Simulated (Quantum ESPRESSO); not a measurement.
**Quadrupole interaction in KNaMg2F6**

```
CELL_PARAMETERS angstrom
      4.00758     0.00000     0.00000
      0.00000     4.00758     0.00000
      0.00000     0.00000     7.99487
ATOMIC_POSITIONS crystal
  K  0.50000 0.50000 0.50000
  Na 0.50000 0.50000 0.00000
  Mg 0.00000 0.00000 0.24663
  Mg 0.00000 0.00000 0.75337
  F  0.50000 0.00000 0.24352
  F  0.50000 0.00000 0.75648
  F  0.00000 0.50000 0.24352
  F  0.00000 0.50000 0.75648
  F  0.00000 0.00000 0.00000
  F  0.00000 0.00000 0.50000
```
The geometry is a computed Materials Project entry, not a measured one. It is KNaMg2F6 in P4/mmm; whether this form has been observed was not checked. Stability against distortions was not tested.

Principal values are ordered |Vxx| ≤ |Vyy| ≤ |Vzz|, η = (Vxx − Vyy)/Vzz, and C_Q = eQVzz/h is given by its size. Cores are frozen. Against all-electron runs on small test molecules, this scheme's |Vzz| missed by −6 to +4 % (−29 % in KF) on F. The structure is static (0 K, no zero-point motion).

Quadrupole moments taken as inputs (sizes, barn, from the tables of PySCF and pymatgen): ³⁹K 0.0585, ²³Na 0.104, ²⁵Mg 0.199.

Q: What do the calculations give at each independent site (field gradients by PBE PAW (JTH datasets; density from pw.x of a modified build of Quantum ESPRESSO, gradients reconstructed from it by a script), 30 Ha, k-mesh 6×6×3 through Γ)?

A: 
| site | site symmetry | Vzz (10²¹ V/m²) | η_Q | ∣C_Q∣ (MHz) |
|---|---|---|---|---|
| K (atom 1) | 4/mmm | under 0.2 | – | under 0.27 (³⁹K) |
| Na (atom 2) | 4/mmm | under 0.2 | – | under 0.49 (²³Na) |
| Mg (atoms 3, 4) | 4mm | under 0.2 | – | under 0.94 (²⁵Mg) |
| F1 (atoms 5, 6, 7, 8) | 2mm | 4.16 | 0.02 | – |
| F2 (atom 9) | 4/mmm | 3.71 | 0.00 | – |
| F3 (atom 10) | 4/mmm | 4.71 | 0.00 | – |
